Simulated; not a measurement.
Input file for the program:

Input:
```yaml
crystal:
  lattice:
    - [2.7000001774, 0.0, 0.0]
    - [-1.3500000887, 2.3382687439, 0.0]
    - [0.0, 0.0, 4.2768]
  atoms:
    - { symbol: Ru, position: [0.3333333333, 0.6666666667, 0.75] }
    - { symbol: Ru, position: [0.6666666667, 0.3333333333, 0.25] }
kpoints:
  mp_grid: { grid: [14, 14, 8] }
hamiltonian:
  xc: r2scan
  pseudopotentials: { kind: paw }
scf:
  occupations: { method: gaussian, width: 0.1 }
relax:
  f_tol: 0.02
  max_steps: 150
  cell: {}
output: { eigenvalues: true }
```

Output (shortened):

```
Pseudopotential: Ru, paw, valence charge 16
Functional definition: r2SCAN
Crystal: 2 atoms, lattice volume = 27.001 Å³
Basis set: ecut = 500 eV, 687 PW (Γ), exchange–correlation on 80×80×128 points (64 copies of the dense FFT grid, shifted against one another)
Bands: 20, of which v1, the nominal top of the filled ones, is band 16 counted from 1 (15 counted from 0)
Symmetry: 24 space group operations
Space group: P63/mmc (ITA 194), of the structure as read, at distance tolerance 3.0e-5 Å
k-points: 120 of 1568
SCF iter   1: F=—  HF=-11781.384351 eV  |F-HF|=—  |Δ(HF+E_count)|=         —  Δρ=1.10e-2  dr2=1.01e-2  dr2_τ=1.42e-2  ethr=1.77e-3  ⟨swp⟩=4.9  Hψ=9692  notcnv=0
preconditioner: auto → none
SCF iter   2: F=—  HF=-11781.405957 eV  |F-HF|=—  |Δ(HF+E_count)|=   2.16e-2  Δρ=6.06e-3  dr2=2.50e-3  dr2_τ=1.98e-4  ethr=3.15e-5  ⟨swp⟩=2.0  Hψ=5490  notcnv=0  defer=17
SCF iter   3: F=—  HF=-11781.409038 eV  |F-HF|=—  |Δ(HF+E_count)|=   3.08e-3  Δρ=1.17e-3  dr2=2.07e-4  dr2_τ=3.89e-5  ethr=7.80e-6  ⟨swp⟩=2.0  Hψ=3341  notcnv=0  defer=17
SCF iter   4: F=—  HF=-11781.409171 eV  |F-HF|=—  |Δ(HF+E_count)|=   1.33e-4  Δρ=2.72e-4  dr2=9.68e-6  dr2_τ=1.72e-6  ethr=6.48e-7  ⟨swp⟩=2.1  Hψ=3995  notcnv=0  defer=17
SCF iter   5: F=—  HF=-11781.409201 eV  |F-HF|=—  |Δ(HF+E_count)|=   3.05e-5  Δρ=7.18e-5  dr2=4.33e-7  dr2_τ=1.80e-7  ethr=3.02e-8  ⟨swp⟩=2.0  Hψ=4282  notcnv=0  defer=17
SCF iter   6: F=-11781.409203 eV  HF=-11781.409202 eV  |F-HF|=2.16e-8  |Δ(HF+E_count)|=   1.12e-6  Δρ=1.10e-5  dr2=9.97e-9  dr2_τ=7.55e-10  ethr=3.13e-10  ⟨swp⟩=6.7  Hψ=11561  notcnv=0
SCF 1 converged in 6 iterations: F = -11781.409203 eV  dr2 = 9.97e-9
relax step   1: F+E_penalty+E_count = -11781.40920252 eV  Δ(F+E_penalty+E_count) = +0.000e0 eV  max|allowed force component| = 1.388e-17 eV/Å  Δτ_max = 0.0000 Å  P = -0.191 GPa  Ω = 27.001 Å³  (6 SCF iters, dr2 threshold 1.00e-7 eV, accepted)
Crystal: 2 atoms, lattice volume = 26.991 Å³
iter 1 solved again at ethr=3.86e-7 eV; its pass at ethr=3.10e-3 eV (dr2=1.23e-4 eV) is discarded
SCF iter   1: F=—  HF=-11781.406548 eV  |F-HF|=—  |Δ(HF+E_count)|=         —  Δρ=8.96e-4  dr2=1.44e-4  dr2_τ=3.56e-3  ethr=3.86e-7  ⟨swp⟩=2.5  Hψ=14301  notcnv=0
preconditioner: auto → none
SCF iter   2: F=—  HF=-11781.409605 eV  |F-HF|=—  |Δ(HF+E_count)|=   3.06e-3  Δρ=5.00e-4  dr2=2.12e-5  dr2_τ=3.29e-6  ethr=3.86e-7  ⟨swp⟩=2.2  Hψ=4365  notcnv=0
SCF iter   3: F=—  HF=-11781.409613 eV  |F-HF|=—  |Δ(HF+E_count)|=   7.95e-6  Δρ=2.53e-4  dr2=4.54e-6  dr2_τ=3.66e-7  ethr=6.63e-8  ⟨swp⟩=2.0  Hψ=3603  notcnv=0
SCF iter   4: F=-11781.409617 eV  HF=-11781.409617 eV  |F-HF|=4.22e-9  |Δ(HF+E_count)|=   4.16e-6  Δρ=2.07e-5  dr2=6.77e-8  dr2_τ=6.25e-9  ethr=6.25e-10  ⟨swp⟩=3.6  Hψ=11820  notcnv=0
SCF 2 converged in 4 iterations: F = -11781.409617 eV  dr2 = 6.77e-8
relax step   2: F+E_penalty+E_count = -11781.40961707 eV  Δ(F+E_penalty+E_count) = -4.146e-4 eV  max|allowed force component| = 3.816e-17 eV/Å  Δτ_max = 0.0000 Å  P = +0.084 GPa  Ω = 26.991 Å³  energy of the carried Pulay correction = +4.920e-6 eV  (4 SCF …
Crystal: 2 atoms, lattice volume = 26.993 Å³
iter 1 solved again at ethr=6.15e-8 eV; its pass at ethr=3.10e-3 eV (dr2=1.97e-5 eV) is discarded
SCF iter   1: F=—  HF=-11781.409544 eV  |F-HF|=—  |Δ(HF+E_count)|=         —  Δρ=3.63e-4  dr2=2.46e-5  dr2_τ=6.50e-4  ethr=6.15e-8  ⟨swp⟩=3.0  Hψ=13793  notcnv=0
preconditioner: auto → none
SCF iter   2: F=—  HF=-11781.410110 eV  |F-HF|=—  |Δ(HF+E_count)|=   5.66e-4  Δρ=2.13e-4  dr2=4.06e-6  dr2_τ=6.22e-7  ethr=6.15e-8  ⟨swp⟩=2.3  Hψ=4386  notcnv=0
SCF iter   3: F=—  HF=-11781.410111 eV  |F-HF|=—  |Δ(HF+E_count)|=   1.14e-6  Δρ=1.11e-4  dr2=9.12e-7  dr2_τ=6.11e-8  ethr=1.27e-8  ⟨swp⟩=1.5  Hψ=2870  notcnv=0
SCF iter   4: F=-11781.410112 eV  HF=-11781.410112 eV  |F-HF|=1.82e-9  |Δ(HF+E_count)|=   7.50e-7  Δρ=8.73e-6  dr2=1.36e-8  dr2_τ=1.11e-9  ethr=6.25e-10  ⟨swp⟩=3.1  Hψ=10329  notcnv=0
SCF 3 converged in 4 iterations: F = -11781.410112 eV  dr2 = 1.36e-8
relax step   3: F+E_penalty+E_count = -11781.41011225 eV  Δ(F+E_penalty+E_count) = -4.952e-4 eV  max|allowed force component| = 9.252e-18 eV/Å  Δτ_max = 0.0000 Å  P = -0.012 GPa  Ω = 26.993 Å³  energy of the carried Pulay correction = +4.414e-6 eV  (4 SCF …
Crystal: 2 atoms, lattice volume = 26.993 Å³
iter 1 solved again at ethr=1.89e-8 eV; its pass at ethr=3.10e-3 eV (dr2=6.04e-6 eV) is discarded
SCF iter   1: F=—  HF=-11781.410106 eV  |F-HF|=—  |Δ(HF+E_count)|=         —  Δρ=1.81e-5  dr2=2.42e-8  dr2_τ=7.04e-8  ethr=1.89e-8  ⟨swp⟩=3.3  Hψ=17180  notcnv=0
preconditioner: auto → none
SCF iter   2: F=—  HF=-11781.410106 eV  |F-HF|=—  |Δ(HF+E_count)|=   1.08e-7  Δρ=6.83e-6  dr2=2.39e-9  dr2_τ=1.85e-9  ethr=7.56e-11  ⟨swp⟩=2.0  Hψ=4288  notcnv=0
SCF iter   3: F=—  HF=-11781.410106 eV  |F-HF|=—  |Δ(HF+E_count)|=   4.21e-9  Δρ=2.03e-6  dr2=2.23e-10  dr2_τ=1.60e-10  ethr=7.46e-12  ⟨swp⟩=2.4  Hψ=4006  notcnv=0
SCF iter   4: F=-11781.410106 eV  HF=-11781.410106 eV  |F-HF|=5.46e-12  |Δ(HF+E_count)|=  5.00e-10  Δρ=2.24e-7  dr2=1.13e-11  dr2_τ=2.68e-12  ethr=1.00e-12  ⟨swp⟩=4.1  Hψ=12587  notcnv=0
SCF 4 converged in 4 iterations: F = -11781.410106 eV  dr2 = 1.13e-11
relax step   4: F+E_penalty+E_count = -11781.41010635 eV  Δ(F+E_penalty+E_count) = +5.901e-6 eV  max|allowed force component| = 2.082e-17 eV/Å  Δτ_max = 0.0000 Å  P = -0.012 GPa  Ω = 26.993 Å³  stress off target by 2.08e-2 GPa  SCF on the basis re-selected at …
basis re-selected at this cell: Δ(F+E_penalty+E_count) = +5.901e-6 eV, ΔP = +0.000 GPa vs the last step
the relaxation is at rest under the 24 symmetry operations that the run kept from its start: a minimum is not shown …
SCF converged after 4 iterations
Stability not checked: this state was not tested for a lower state beside it, because too few of the mixer's solves of this state at the end of the SCF gave a …
Free energy (F): -11781.410106 eV
Harris-Foulkes:  -11781.410106 eV  (|F-HF|=5.46e-12)
Internal energy: -11781.399799 eV  (E = F + TS)
E sigma→0 (E₀):  -11781.404953 eV
Entropy (-TS):   -0.010307 eV (-5.154 meV/atom)
Fermi energy:    23.552783 eV
--- Per-component energies (eV) ---
  E_band       = -133.292044
  E_kinetic    = 1028.615144
  E_local      = -2501.158960  (includes V_loc(G=0)·N_el)
  E_nonlocal   = 685.588784
  E_hartree    = 803.423307
  E_xc         = -368.660808
  E_vxc        = -534.109624  (∫ρ·V_xc dr)
  E_paw        = -6957.712979  (= ΣΔE_a)
  E_vpaw       = -456.659271  (= ΣTr[D̂ρ^β])
  E_aug_tail   = 0.000199  (compensation charges beyond the density's cutoff)
  E_vtau       = 37.584882  (kinetic-family band-sum trace: ∫τ·v_τ [+ j·A + Jᵃ·Aᵃ] dr)
  E_ewald      = -4470.872574
  E_core_change = -0.621911  (= ΣΔE_core)
  E_smearing   = -0.010307  (= −TS)
  E_closure    = 0.000000  (closes the sum)
  Σ components = -11781.410106   (vs F -11781.410106, Δ=0.00e0)
  [band-id]    e_kinetic+e_local+e_nonlocal+2·e_hartree+e_vxc+e_vpaw+e_augmentation_tail+e_vtau = -133.292233   (vs E_band -133.292044, Δ=-1.89e-4)
--- Forces (eV/Å), atoms counted from 1 ---
  atom   1  Ru     0.00000000     0.00000000     0.00000000
  atom   2  Ru     0.00000000     0.00000000     0.00000000
  max |Σ_I F_I| component: 4.63e-18 eV/Å
--- Stress (GPa, compression-positive) ---
       -0.007571       0.000000       0.000000
        0.000000      -0.007571       0.000000
        0.000000       0.000000      -0.020798
  P = ⅓ Tr σ = -0.0120 GPa (-0.120 kbar)
--- Band table (eV; the first three rows and the last of 120) ---
  k-point 0: bands = ["-51.7915", "-51.5581", "-21.5464", "-20.5223", "-20.5223", "-20.3324", "-20.3324", "-20.2828", "15.2027", "17.0337", "20.8359", "20.8359", "21.0668", "21.5544", "21.5544", "22.0465", "22.0465", "24.8002", "24.8002", "24.9774"]
  k-point 1: bands = ["-51.7828", "-51.5671", "-21.5004", "-20.5151", "-20.5151", "-20.3397", "-20.3397", "-20.3334", "15.3881", "17.0973", "20.7227", "20.7227", "20.9735", "21.4439", "21.4439", "22.3062", "22.3062", "24.3754", "24.8113", "24.8113"]
  k-point 2: bands = ["-51.7578", "-51.5928", "-21.3689", "-20.4947", "-20.4947", "-20.4762", "-20.3604", "-20.3604", "15.9087", "17.2562", "20.5695", "20.5695", "20.7438", "21.1766", "21.1766", "22.8758", "22.8758", "23.0357", "24.7723", "24.7723"]
  k-point 119: bands = ["-51.5451", "-51.5451", "-21.2890", "-21.2890", "-20.9640", "-20.9640", "-20.4973", "-20.4973", "18.4804", "18.4804", "19.3315", "19.3315", "20.6861", "20.6861", "22.3631", "22.3631", "24.8798", "24.8798", "31.9327", "31.9327"]
--- Relaxed structure (3 steps of the walk, 3 accepted, 1 SCFs on fresh bases) ---
  F+E_penalty+E_count = -11781.41010635 eV   max|allowed force component| = 2.082e-17 eV/Å   (the final SCF, on the basis selected at the relaxed cell)
  cell:  # Å, volume = 26.9927 Å³
    - [2.7048444524869617, 0.0, 0.0]
    - [-1.3524222262434809, 2.34246400913912, 0.0]
    - [0.0, 0.0, 4.2602038575072285]
  atoms:
    - { symbol: Ru, position: [0.33333333333333326, 0.6666666666666665, 0.7499999999999999] }
    - { symbol: Ru, position: [0.6666666666666666, 0.33333333333333326, 0.24999999999999994] }
```

Cost: very roughly 40 core-seconds on shared cores.

Space group P6_3/mmc (hcp (Mg type)). Symmetry was held in the r²SCAN relaxation. The run is not spin-polarised. Scalar-relativistic: spin–orbit coupling is off unless named, which matters more the heavier the elements.

Potentials: the later of the program's two PAW sets.

The program is a plane-wave DFT code.
